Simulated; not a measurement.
KMgF3:
```cif
data_F3KMg
_chemical_formula_sum 'K1 Mg1 F3'
_space_group_name_H-M_alt 'Pm-3m'
_space_group_IT_number 221
_space_group_name_Hall '-P 4 2 3'
_cell_length_a 3.99129
_cell_length_b 3.99129
_cell_length_c 3.99129
_cell_angle_alpha 90.000
_cell_angle_beta 90.000
_cell_angle_gamma 90.000
loop_
_atom_site_label
_atom_site_type_symbol
_atom_site_symmetry_multiplicity
_atom_site_Wyckoff_symbol
_atom_site_fract_x
_atom_site_fract_y
_atom_site_fract_z
_atom_site_occupancy
K1 K 1 b 0.50000 0.50000 0.50000 1
Mg1 Mg 1 a 0.00000 0.00000 0.00000 1
F1 F 3 d 0.00000 0.00000 0.50000 1
```

This is the PBEsol-relaxed structure.

Problem. All from the unnamed program at the PBEsol level (PAW), unless another level is named. Predict the static dielectric constant ε0 (ions relaxed, cell fixed).

Solution. 7.06.

Problem. Give the electronic dielectric constant ε∞ (DFPT).

Solution. 2.12.

Problem. And the Born charges (a third of the trace)?

Solution. K +1.19, Mg +2.00, F -1.06 e.

Symmetry was held in the PBEsol relaxation; of distortions, only those at the zone centre were tested.

Potentials: the later of the program's two PAW sets.
